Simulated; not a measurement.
**How the vibrations of YPt$_{3}$ change with volume**

Computed with an electronic-structure code, DFT PBEsol, scalar-relativistic, plane waves, PAW. Settings: 420 eV plane-wave cutoff, Γ-centred 10×10×10 mesh, Fermi-Dirac smearing of 0.15 eV. No spin polarisation. Phonons by linear response, acoustic sum rule imposed.

Relaxed structure:
```cif
data_structure
_symmetry_space_group_name_H-M 'Pm-3m'
_symmetry_Int_Tables_number 221
_cell_length_a 4.0643
_cell_length_b 4.0643
_cell_length_c 4.0643
_cell_angle_alpha 90.000
_cell_angle_beta 90.000
_cell_angle_gamma 90.000
_cell_volume 67.13
loop_
_atom_site_label
_atom_site_type_symbol
_atom_site_symmetry_multiplicity
_atom_site_Wyckoff_symbol
_atom_site_fract_x
_atom_site_fract_y
_atom_site_fract_z
_atom_site_occupancy
Y1 Y 1 a 0.00000 0.00000 0.00000 1
Pt1 Pt 3 c 0.00000 0.50000 0.50000 1
```

In a metal, frequencies depend on the k mesh and the smearing, soft modes most. Spin–orbit coupling is left out, which can shift energies with elements as heavy as these.


Task: Give the optical frequencies at Γ (cm⁻¹) at the three volumes and the mode Grüneisen parameters.

Result:
```tsv
0.98 V	V	1.02 V	γ	degeneracy
129	124	118	2.27	3
133	125	118	2.90	3
212	203	194	2.19	3
```

Task: What pressures hold the two strained cells, and what bulk modulus follows?

Result: 4.14 GPa at 0.98 V and -3.68 GPa at 1.02 V, so B = −dP/d ln V ≈ 196 GPa.

Wall time of the runs, where recorded: PBEsol single point (2 runs, 4 atoms), 5.4 s each; PBEsol cell relaxation (4 atoms), 27 s; PBEsol phonon run (3 runs), 3.1 to 3.2 min each. They ran on one thread of Arm Neoverse V2. This isn't a like-for-like benchmark. The hosts were shared, and the program was a development build.
